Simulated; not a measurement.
HfP4Si2:
```xyz
7
Lattice="3.6018 0.0000 0.0000 -1.8009 3.1193 0.0000 0.0000 0.0000 45.0000" Properties=species:S:1:pos:R:3 pbc="T T F"
P      0.0000     2.0795    17.8366
Si     1.8009     1.0398    18.7784
P      1.8009     1.0398    20.9863
Hf     0.0000     0.0000    22.5000
P      0.0000     2.0795    24.0137
Si     0.0000     2.0795    26.2216
P      1.8009     1.0398    27.1634
```
Free-standing layer in the xy plane with vacuum along z and no interaction between images.

Relaxed with r²SCAN+D4. Special points in fractions of this cell's reciprocal vectors: Γ (0.000, 0.000, 0.000); M (0.500, 0.000, 0.000); K (0.333, 0.333, 0.000).

Problem. List the band energies nearest the Fermi level at these points for r²SCAN+D4 with spin–orbit coupling (plane waves, PAW).

Solution. In eV from the Fermi level; about four levels below and three above (degenerate sets whole), none deeper than 8.9 eV; points with the same levels are listed once.

```tsv
k	below	above
Γ	-1.91 -1.91 -1.64 -1.64	0.53 0.53 0.61 0.61
M	-0.67 -0.67 -0.36 -0.36	0.99 0.99 1.19 1.19
K	-1.97 -1.97 -1.95 -1.95	1.93 1.93 2.07 2.07
```

Space group P-3m1 (MA2Z4 (octahedral core, outer Z over the far inner Z)-type). The layer was typed in or built on a layer type; whether it exists free-standing was not checked. Symmetry was held in the r²SCAN+D4 relaxation; its stability against distortions is not shown here. No spin polarisation was allowed.

Potentials: the later of the program's two PAW sets.
